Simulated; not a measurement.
AlCr₂C in space group P6_3/mmc (No. 194; Al on 2d, Cr on 4f, C on 2a), PBEsol in a plane-wave PAW code, all energies at zero smearing, with the estimated change up to a 700 eV cutoff added, with one set of potentials and settings (totals compare only within such a set). Cell of 8 atoms (2 Al, 4 Cr, 2 C): -14941.111 eV.

| element | reference phase | E (eV/atom) |
|---|---|---|
| Al | Fm-3m, 1 atoms in the cell | -524.5512 |
| Cr | Im-3m, 1 atoms in the cell | -3349.2032 |
| C | P6_3/mmc, 4 atoms in the cell | -246.6953 |

Formation energy per atom, worked out: (-14941.111 − 2×(-524.5512) − 4×(-3349.2032) − 2×(-246.6953))/8 = -0.226 eV/atom (-22 kJ per mol of atoms), at 0 K, without zero-point energy or fitted corrections.

The cell was relaxed with PBEsol under the symmetry of its start; of distortions, only those at the zone centre were tested. The run is not spin-polarised. The references are the lowest solids computed at this level, not always the standard phases.

Potentials: the earlier of the program's two PAW sets. The files were generated under PBE; for other functionals the program regenerates the frozen cores, and for LDA and PBEsol the local potential too.
